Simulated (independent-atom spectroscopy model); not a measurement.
Calculated for a thin film: kinematic factor at the mean atomic weight, Rutherford cross section in the laboratory frame with L'Ecuyer screening, area = atoms × cross section. Energy loss, isotope splitting and nuclear resonances are left out, resolution is ideal, and atoms about as light as the ion give no peak. Conditions: 0.3 MeV ¹H ions, scattering angle 170°.

Problem. Which composition gives this spectrum?

| energy (keV) | relative intensity |
| --- | --- |
| 233.6 | 14.5 |
| 278.9 | 35.4 |
| 280.3 | 41.2 |
| 290.7 | 100.0 |

In this model the signal per atom, relative to the largest, is 0.0242 for the peak at 233.6, 0.236 for the peak at 278.9, 0.275 for the peak at 280.3, 1.00 for the peak at 290.7.

A. Mn₂Co₆Te₄O₁₁
B. MnCo₂TeO₆
C. Mn₃Co₃Te₂O₁₂
D. Mn₂CoTe₃O₁₃

Solution. C. Assignments: 233.6 O, 278.9 Mn, 280.3 Co, 290.7 Te. Intensity over signal per atom gives O 14.5/0.0242 ≈ 600, Mn 35.4/0.236 ≈ 150, Co 41.2/0.275 ≈ 150, Te 100.0/1.00 ≈ 100, in the ratio 12 : 3 : 3 : 2.
